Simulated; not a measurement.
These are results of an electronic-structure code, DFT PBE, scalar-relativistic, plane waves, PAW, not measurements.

Cutoff 420 eV; k points 10×14×10 on the computed 4-atom cell (Γ-centred); Gaussian smearing, width 0.10 eV; no spin polarisation.

```xyz
4
Lattice="4.8591 0.0000 0.0000 0.0000 3.1335 0.0000 0.0000 0.0000 4.7927" Properties=species:S:1:pos:R:3 pbc="T T T"
Cd    1.2148    1.5667    3.6768
Cd    3.6443    1.5667    1.1159
Ga    3.6443    0.0000    3.7345
Ga    1.2148    0.0000    1.0582
```

(1) Is this geometry at equilibrium? Which atom feels the largest force?

(2) Give all forces and the stress.

Answers

(1) It isn't. Atom 1 (Cd) feels (0.00, 0.00, -1.32) eV/Å, 1.325 eV/Å in size, and symmetry-related atoms feel the same size.

(2)
| atom | Fx | Fy | Fz |
| --- | --- | --- | --- |
| Cd1 | 0.000 | 0.000 | -1.325 |
| Cd2 | 0.000 | 0.000 | 1.325 |
| Ga3 | 0.000 | 0.000 | -1.169 |
| Ga4 | 0.000 | 0.000 | 1.169 |
Stress (GPa, compression positive):
```
12.48  0.00  0.00
 0.00 13.62  0.00
 0.00  0.00 15.44
```

The PBE single point behind this (4 atoms in its input) took 47 s (wall time) on one thread (processor not recorded). Command: `dft run input.yaml --threads 1 --pin off --max-ram 1331MiB --backend cpu --events-out ev --progress --plain --runs-dir out`. The program was a development build.
